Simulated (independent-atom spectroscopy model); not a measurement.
# X-ray reflectivity of Be / GaN

Calculated: specular X-ray reflectivity by Parratt recursion with Névot-Croce roughness and Henke factors; no beam divergence or background; θ is the grazing angle of incidence, not 2θ. Photon energy 6930.3 eV; layers from the top.

| layer | density (g/cm³) | thickness (nm) | roughness of its top (nm) |
| --- | --- | --- | --- |
| Be | 1.65 | 2.18 | 0.73 |
| GaN | 6.15 | substrate | 0.23 |

```
θ (°)  log₁₀ R
  0.1     0.00
 0.15    -0.01
  0.2    -0.01
 0.25    -0.02
  0.3    -0.03
 0.35    -0.05
  0.4    -0.36
 0.45    -0.98
  0.5    -1.35
 0.55    -1.64
  0.6    -1.88
 0.65    -2.10
  0.7    -2.30
 0.75    -2.48
  0.8    -2.65
 0.85    -2.81
  0.9    -2.96
 0.95    -3.10
    1    -3.22
 1.05    -3.33
  1.1    -3.43
 1.15    -3.52
  1.2    -3.60
 1.25    -3.67
  1.3    -3.73
 1.35    -3.79
  1.4    -3.84
 1.45    -3.89
  1.5    -3.93
 1.55    -3.98
  1.6    -4.02
 1.65    -4.06
  1.7    -4.10
 1.75    -4.15
  1.8    -4.19
 1.85    -4.24
  1.9    -4.28
 1.95    -4.33
    2    -4.37
 2.05    -4.42
```

The reflectivity stays below one half from 0.4° on. Away from its ends the grid shows no minima deeper than 0.02 in log₁₀ R, and log₁₀ R is -4.4 at 2.05°.
